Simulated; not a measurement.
SnC:
```yaml
crystal:
  lattice:
    - [3.55331, 0.00000, 0.00000]
    - [-1.77666, 3.07726, 0.00000]
    - [0.00000, 0.00000, 5.81787]
  atoms:
    - { symbol: Sn, position: [0.33333, 0.66667, 0.00025] }
    - { symbol: C, position: [0.66667, 0.33333, 0.12475] }
    - { symbol: Sn, position: [0.66667, 0.33333, 0.50025] }
    - { symbol: C, position: [0.33333, 0.66667, 0.62475] }
```

The unnamed program at the PBEsol level (PAW) gives a gap of 0.96 eV without spin–orbit coupling, maximum at Γ, minimum at Γ.

### Question
What happens when spin–orbit coupling is switched on?

### Answer
The gap decreases by 0.01 eV, to 0.95 eV; maximum at Γ, minimum at Γ.

### Question
Give the electron effective mass with spin–orbit coupling.

### Answer
0.087, 0.10, 0.10 mₑ (principal values).

### Question
Give the hole effective mass with spin–orbit coupling.

### Answer
0.19, 0.19, 1.3 mₑ (principal values).

Space group P6_3mc (wurtzite). The start of the workflow was typed in or built on a structure type; neither database checked (COD, Materials Project) lists it. Its standing as an ambient phase is unchecked. Symmetry was held in the PBEsol relaxation; of distortions, only those at the zone centre were tested. Its formation energy is positive at this level, so the cell may be metastable or incomplete.

Potentials: the earlier of the program's two PAW sets. The files were generated under PBE; for other functionals the program regenerates the frozen cores, and for LDA and PBEsol the local potential too.
